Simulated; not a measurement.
Consider the following.

Te2W (fluorite or antifluorite type, Fm-3m), a = 6.658 Å, b = 6.658 Å, c = 6.658 Å, α = 90.00°, β = 90.00°, γ = 90.00°; the cell used has 3 atoms.

This is the PBE-relaxed structure.

All from DFT-PBE with PAW potentials, unless another level is named. Estimate the electronic character.

metallic (no gap).

And the formation energy from the elements (no fitted shifts)?

0.53 eV/atom.

Predict the density of states at the Fermi level.

1.7 states/eV per atom (mean over ±0.08 eV).

The cell is a constructed one: a structure type filled with these elements; neither database checked (COD, Materials Project) lists it. COD files the formula under space group No. 31, so this cell is another polymorph or a model. Whether it is the stable phase at ambient conditions was not checked. The PBE relaxation kept the symmetry of its start; its stability against distortions is not shown here. The run is not spin-polarised. The references are the lowest solids computed at this level, not always the standard phases. Spin–orbit coupling is left out wherever it is not named.

Potentials: the later of the program's two PAW sets.
